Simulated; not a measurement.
Problem. Li$_{3}$BrO (anti-perovskite, space group No. 221) is relaxed with PBE in a plane-wave PAW code. What lattice parameters of the conventional cell result?

Solution. a = 3.987 Å.

Problem. Is it a metal or does it have a gap at this level?

Solution. A gap of 4.40 eV.

Space group Pm-3m (anti-perovskite). The workflow started from a Materials Project entry (that database holds measured and hypothetical structures alike); the Crystallography Open Database files this formula in space group No. 221, but the cells were not matched. Its standing as an ambient phase is unchecked. The cell was relaxed with PBE under the symmetry of its start; whether a distortion lowers the energy is not shown. Spin–orbit coupling is left out wherever it is not named.

Potentials: the later of the program's two PAW sets.
